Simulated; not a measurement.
MgCdTe₂:
```xyz
4
Lattice="2.2880 1.3210 7.4449 -2.2880 1.3210 7.4449 0.0000 -2.6420 7.4449" Properties=species:S:1:pos:R:3 pbc="T T T"
Mg     0.0000     0.0000    11.1506
Cd     0.0000     0.0000     0.0084
Te     0.0000     0.0000     2.8184
Te     0.0000     0.0000    13.9414
```

Relaxed with PBEsol. Special points in fractions of this cell's reciprocal vectors: Γ (0.000, 0.000, 0.000); T (0.500, 0.500, 0.500); H2 (0.812, 0.188, 0.500); H0 (0.500, -0.188, 0.188); L (0.500, 0.000, 0.000); S0 (0.344, -0.344, 0.000); S2 (0.656, 0.000, 0.344); F (0.500, 0.000, 0.500).

### Question
List the band energies nearest the valence-band maximum at these points for plane-wave PAW PBEsol.

### Answer
In eV from the valence-band maximum; about four levels below and three above (degenerate sets whole), none deeper than 8.9 eV; points with the same levels are listed once.

```tsv
k	below	above
Γ	-0.77 -0.77 -0.07 0.00 0.00	1.28 2.56 4.92 4.92
T	-0.66 -0.66 -0.17 -0.17	2.20 2.96 5.32
H2	-2.28 -2.18 -1.24 -1.20	3.10 3.68 4.99
L	-1.99 -1.75 -1.29 -1.10	3.13 3.27 4.66
S0	-2.43 -2.10 -1.32 -1.18	3.08 4.10 4.58
F	-1.62 -1.59 -0.66 -0.66	2.17 2.56 3.17
```

Space group R3m. The workflow started from a Materials Project entry (that database holds measured and hypothetical structures alike); the Crystallography Open Database copy checked does not list it. With Mg and Cd taken as one species the cell has the higher symmetry F-43m, so it may be an ordered model of a mixed-site phase. Its standing as an ambient phase is unchecked. The PBEsol relaxation kept the symmetry of its start; whether a distortion lowers the energy is not shown. Scalar-relativistic: spin–orbit coupling is off unless named, which matters more the heavier the elements.

Potentials: the later of the program's two PAW sets.
